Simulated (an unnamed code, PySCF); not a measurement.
Problem. Find candidates with highest occupied level -13 to -10 eV (HF/def2-TZVP, PySCF); atomisation energy 640 to 910 kcal/mol (CCSD(T)/CBS(cc-pV(T+d)Z,cc-pV(Q+d)Z) + [CCSDT(Q) - CCSD(T)]/cc-pV(D+d)Z + core + X2C, the unnamed code).

Solution. This is not unique; one that fits is 

```
substance                        highest occupied level  atomisation energy                                                                                            conditions
-------------------------------  ----------------------  ------------------  ----------------------------------------------------------------------------------------------------
H5ClN2Si (SMILES N[SiH](N)Cl)                 -11.29 eV      741.2 kcal/mol   gas phase, geometry PBE0-D3(BJ)/def2-SVP; electronic, to ground-state atoms. No spin-orbit coupling
H5FOSi2 (SMILES F[SiH2]O[SiH3])               -12.57 eV      764.2 kcal/mol  gas phase, geometry B3LYP-D3(BJ)/def2-SVP; electronic, to ground-state atoms. No spin-orbit coupling
H2F3NSi (SMILES N[Si](F)(F)F)                 -12.56 eV      714.9 kcal/mol  gas phase, geometry B3LYP-D3(BJ)/def2-SVP; electronic, to ground-state atoms. No spin-orbit coupling
CH3F3Si (SMILES F[SiH2]C(F)F)                 -12.88 eV      698.1 kcal/mol    gas phase, geometry PBE-D3(BJ)/def2-SVP; electronic, to ground-state atoms. No spin-orbit coupling
C2H6OS (SMILES CS(C)=O)                       -10.02 eV      857.5 kcal/mol  gas phase, geometry B3LYP-D3(BJ)/def2-SVP; electronic, to ground-state atoms. No spin-orbit coupling
```

Stability and synthesis are not judged here.
